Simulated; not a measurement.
## Cs3InBr6 in 5 trial structures

Cs3InBr6 was placed in 5 structures, taken from a database of computed structures, borrowed from other compounds or built from prototypes, and relaxed with PBEsol and then r2SCAN+rVV10, symmetry kept. Energies are static, from a final single point; gaps are the least over its mesh and special points. Computed values for non-magnetic cells; some structures come from databases, others from prototypes and may be hypothetical.

```csv
start,ends in,volume (Å³/atom),"energy, r2SCAN+rVV10 (meV/atom)","gap, r2SCAN+rVV10 (eV)",shaken (PBEsol)
Na3GdBr6 type (No. 146),R-3,41.04,0,3.42,not tested
Cs3YF6 type (No. 139),I4/mmm,45.24,79,2.64,not tested
database cell Fm-3m (10 atoms),Fm-3m,42.44,31,3.48,not tested
Na3YCl6 type (No. 148),R-3,40.96,0,3.42,not tested
K3RuF6 type (No. 139),Fm-3m,42.44,31,3.48,not tested
```
Energies count from the lowest cell; the last column tells what a randomly displaced small cell does when relaxed without symmetry, which tests only the distortions that fit it.

Of the symmetric cells the lowest is the one started from Na3YCl6 type (No. 148), which ends in R-3 (No. 148), 31 meV an atom below the next (K3RuF6 type (No. 139)). Other structures, not tried here, could lie lower.

The start from Na3GdBr6 type (No. 146) relaxes into the same structure as Na3YCl6 type (No. 148). The start from database cell Fm-3m (10 atoms) relaxes into the same structure as K3RuF6 type (No. 139).

The cells in order of energy (the first three):
- Na3YCl6 type (No. 148): R-3, 40.96 Å³ an atom. Cs has 6 Br at 3.62–3.76 Å; Cs has 6 Br at 3.44 Å; In has 6 Br at 2.69 Å; Br has 1 In at 2.69 Å and 3 Cs at 3.44–3.76 Å.
- K3RuF6 type (No. 139): Fm-3m, 42.44 Å³ an atom. Cs has 12 Br at 4.23 Å; Cs has 6 Br at 3.30 Å; In has 6 Br at 2.66–2.67 Å; Br has 1 In at 2.67 Å and 5 Cs at 3.30–4.23 Å.
- Cs3YF6 type (No. 139): I4/mmm, 45.24 Å³ an atom. Cs has 8 Br at 3.56–4.23 Å; Cs has 2 Br at 3.49 Å; In has 6 Br at 2.61–2.85 Å; Br has 1 In at 2.61 Å and 2 Cs at 3.56 Å; Br has 1 In at 2.85 Å and 5 Cs at 3.49–4.23 Å.

The lowest symmetric cell:
```xyz
10
Lattice="4.3569 2.5154 6.2288 -4.3569 2.5154 6.2288 0.0000 -5.0309 6.2288" Properties=species:S:1:pos:R:3 pbc="T T T"
Cs    0.0000    0.0000   14.1004
Cs    0.0000    0.0000    9.3433
Cs    0.0000    0.0000    4.5862
In    0.0000    0.0000    0.0000
Br   -2.1851   -2.1413   10.9212
Br    2.9470   -0.8217   10.9212
Br   -0.7619    2.9630   10.9212
Br    0.7619   -2.9630    7.7653
Br   -2.9470    0.8217    7.7653
Br    2.1851    2.1413    7.7653
```

No spin-orbit coupling is included; it can move band edges with weight on the heavy atoms by tenths of an eV.

Wall-clock times with 10 atoms in the input: r2SCAN+rVV10 single point (5 runs), 15 to 64 s each; PBEsol relaxation (5 runs), 17 s to 2.6 min each; r2SCAN+rVV10 relaxation (5 runs), 23 s to 4.3 min each. They ran on 4 threads of various Arm Neoverse and Intel Xeon processors. Launch command: `dft run input.yaml --threads 4 --pin off --max-ram 4608MiB --backend cpu --events-out ev --progress --plain --runs-dir out`. This isn't a like-for-like benchmark. The hosts were shared, so the times are rough. The program was a development build.
